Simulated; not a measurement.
Pr₂TeO₂ under compression: one row to predict

The cell was found by a structure search, and a cell as deposited in COD relaxes into it.

Level of theory: DFT PBE, scalar-relativistic, plane waves, PAW, and for the lanthanide a 4f-in-core norm-conserving potential. Cutoff 660 eV, Γ-centred 10×10×10 mesh (5-atom cell), Gaussian smearing of 0.02 eV, no spin polarisation.

```xyz
5
Lattice="-2.0524 2.0524 6.5557 2.0524 -2.0524 6.5557 2.0524 2.0524 -6.5557" Properties=species:S:1:pos:R:3 pbc="T T T"
Pr    0.0000    0.0000    8.6481
Pr    0.0000    0.0000    4.4633
Te    0.0000    0.0000    0.0000
O     0.0000    2.0524    3.2779
O     2.0524    0.0000    3.2779
```

The cell was set to several volumes, with shape and atoms relaxed at each where symmetry leaves them free. Pressure is positive in compression, and energies count from the lowest row.

```tsv
row	V (Å³/atom)	P (GPa)	ΔE (meV/atom)	gap on mesh (eV)
1	19.441	11.60	85.5	1.88
2	20.103	7.92	45.3	1.82
3	20.766	?	?	?
4	21.429	2.20	4.5	1.72
5	22.092	-0.01	0.0	1.66
6	22.754	-1.93	4.1	1.60
7	23.417	-3.56	15.4	1.54
8	24.301	-5.33	40.1	1.47
```

Question: Find B = −V·ΔP/ΔV from rows 4 and 6 and from rows 1 and 2, and from the two its slope B′ and its value B0 at zero pressure.

Answer: Rows 4 and 6 give −(21.429 + 22.754)/2 × (-1.93 − (2.20))/(22.754 − 21.429) = 68.9 GPa at a mean pressure of 0.14 GPa. Rows 1 and 2 give −(19.441 + 20.103)/2 × (7.92 − (11.60))/(20.103 − 19.441) = 109.9 GPa at a mean pressure of 9.76 GPa. So B′ = (109.9 − 68.9)/(9.76 − (0.14)) = 4.26 and B0 = 68.9 − 4.26 × (0.14) = 68.3 GPa. A third-order Birch–Murnaghan fit to all the energies gives B0 = 68.7 GPa and B′ = 4.3.

Question: Estimate the pressure and energy of row 3.

Answer: From row 5, V0 = 22.092 × (1 + (-0.01)/68.3) = 22.089 Å³/atom. Murnaghan's form P = (B0/B′)·[(V0/V)^B′ − 1] gives (68.3/4.26) × [(22.089/20.766)^4.26 − 1] = 4.83 GPa; the computed pressure is 4.83 GPa, so the estimate is off by 0.00 GPa. The work of compression from row 4, with the mean of the two pressures, gives ΔE = 4.5 + (4.83 + 2.20)/2 × (21.429 − 20.766)/160.2 × 1000 = 19.0 meV/atom (1 eV/Å³ = 160.2 GPa); the computed value is 19.0 meV/atom.

Question: Fit the gap against pressure through the other rows and estimate it at the computed pressure of row 3.

Answer: Over the 7 rows the mean pressure is 1.5557 GPa and the mean gap is 1.670 eV. The sums of products of deviations are S_xx = 230 and S_xy = 5.398, so the slope is 5.398/230 = 0.02347 (r = 0.98, rms misfit 0.02 eV). At 4.83 GPa the line gives 1.670 + (0.02347) × (4.83 − 1.5557) = 1.75 eV. The computed value is 1.76 eV, so the line is off by -0.01 eV, less than the largest miss among the fitted rows (0.04 eV).

These runs have no spin–orbit coupling, which can matter for Te. Kohn–Sham gaps at this level usually fall short of measured ones. The missing spin–orbit coupling can work the other way here. All volumes keep the k mesh of the relaxed cell. A later test with randomly moved atoms came back to the same energy, though modes that don't fit the test's cell weren't probed.

The lanthanide is trivalent by construction, without f bands, f moments or other valences.

Wall-clock times with 5 atoms in the input, where recorded: PBE cell relaxation (4 runs), 41 s to 3 min each; PBE fixed-volume relaxation (7 runs), 1.9 to 3.1 min each. They ran on one thread of Intel Xeon Platinum 8375C (Ice Lake). Launch command: `dft run input.yaml --threads 1 --pin off --max-ram 2816MiB --backend cpu --events-out ev --progress --plain --runs-dir out`. Each time covers all that its run computed. The hosts were shared with other jobs. The program was a development build.
